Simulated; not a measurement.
Question: Each is relaxed and computed with DFT-r²SCAN with PAW potentials. Which is the only metal?
A) NaH, rock salt
B) CoH, rock salt
C) LiH, rock salt
D) CsH, rock salt

Answer: B, CoH, rock salt. CoH: metal; NaH: gap 4.40 eV (indirect); LiH: gap 3.63 eV (direct); CsH: gap 2.68 eV (direct). Spin orders computed, not proven ground states: CoH, rock salt ferromagnetic. Standing as an ambient phase not checked: CoH, rock salt; CsH, rock salt. All cells were relaxed under the symmetry of their starts (and spin orders); stability against distortions was not tested throughout. Scalar-relativistic: spin–orbit coupling is off unless named, which matters more the heavier the elements.

Potentials: the later of the program's two PAW sets.
